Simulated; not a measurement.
A: B$_{13}$C$_{2}$ (space group R-3m), a = 5.635 Å, b = 5.635 Å, c = 12.057 Å, α = 90.00°, β = 90.00°, γ = 120.00°
B: Ga$_{2}$S$_{3}$ (space group Cc), a = 11.122 Å, b = 6.393 Å, c = 7.004 Å, α = γ = 90.00°, β = 121.02°
C: AlCu (space group C2/m), a = 11.939 Å, b = 4.062 Å, c = 6.841 Å, α = 90.00°, β = 124.86°, γ = 90.00°
D: WO₃ (space group Pbcm), a = 3.886 Å, b = 7.657 Å, c = 7.477 Å, α = β = γ = 90.00°

Scan: energy against volume (even scaling of the relaxed cell, symmetry kept). All come from one method, each on a k mesh of its own. All four are run without spin polarisation, B13C2 too, though its cell holds an odd number of electrons. All were relaxed with their symmetry unable to fall. Spin-orbit coupling is left out. The relaxation of AlCu began in P-1 and ended in this group. This structure of B13C2 comes from the Materials Project and wasn't matched to a measured cell, so whether it has been observed is unchecked. This structure of WO3 comes from the Materials Project and wasn't matched to a measured cell, so whether it has been observed is unchecked; the measured ambient cells at hand have space group No. 2 or 14 or 129. At some points atoms come closer than 0.75 of their covalent radii's sum; values there are unchecked.

### Question
Put the candidates in order of bulk modulus at fixed cell shape (fitted), lowest first, for PBEsol (plane waves to 420 eV, PAW, scalar-relativistic).

### Answer
B (36.3 GPa), C (126 GPa), D (165 GPa), A (229 GPa)

(Under strain, the slope of the energy per volume gives the stress and its curvature an elastic modulus.)
